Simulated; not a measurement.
In DFT-LDA with PAW potentials, O in the α-O2 structure (C2/m) relaxes to a = 3.279 Å, b = 3.276 Å, c = 4.042 Å, β = 113.7°. The relaxation shrank the four-atom cell from 59.6 Å³ at the start to 39.8 Å³, far denser than real α-O2; the gap below is for this compressed cell.

It is gapped at this level: 0.36 eV (direct). The magnetic state found is antiferromagnetic.

The cell was relaxed with LDA under the symmetry of its start, as lowered by the spin order. Magnetic state: antiferromagnetic, chosen from 5 collinear starts compared on coarse meshes (ties went to the first, and starts can fall back to one state), not a proven ground state. Textbook magnetic order: antiferromagnetic. The substance is a gas or liquid at ambient conditions; this is its low-temperature solid. No Hubbard U is applied. A crystal of weakly bound molecules computed without a dispersion correction: the cell and the soft elastic constants depend strongly on that.

Potentials: the earlier of the program's two PAW sets. The files were generated under PBE; for other functionals the program regenerates the frozen cores, and for LDA and PBEsol the local potential too.
